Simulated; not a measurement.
A starting guess for PbF₂:

```
CELL_PARAMETERS angstrom
      0.00000     2.96530     2.96530
      2.96530     0.00000     2.96530
      2.96530     2.96530     0.00000
ATOMIC_POSITIONS crystal
  Pb 0.00000 0.00000 0.00000
  F  0.25000 0.25000 0.25000
  F  0.75000 0.75000 0.75000
```

Task: What pressure does plane-wave PAW PBE find here?

Result: 2.6 GPa.

Task: Cell and atoms are relaxed under the start's symmetry. What changes?

Result: The volume grows by 3.6 % and the energy changes by -5 meV/atom; space group Fm-3m. Structure at the end of this first relaxation, on a coarse k-mesh:
```
CELL_PARAMETERS angstrom
      0.00000     2.99999     2.99999
      2.99999     0.00000     2.99999
      2.99999     2.99999     0.00000
ATOMIC_POSITIONS crystal
  Pb 0.00000 0.00000 0.00000
  F  0.25000 0.25000 0.25000
  F  0.75000 0.75000 0.75000
```

Symmetry was held in the PBE relaxation. Scalar-relativistic: spin–orbit coupling is off unless named, which matters more the heavier the elements.

Potentials: the later of the program's two PAW sets.
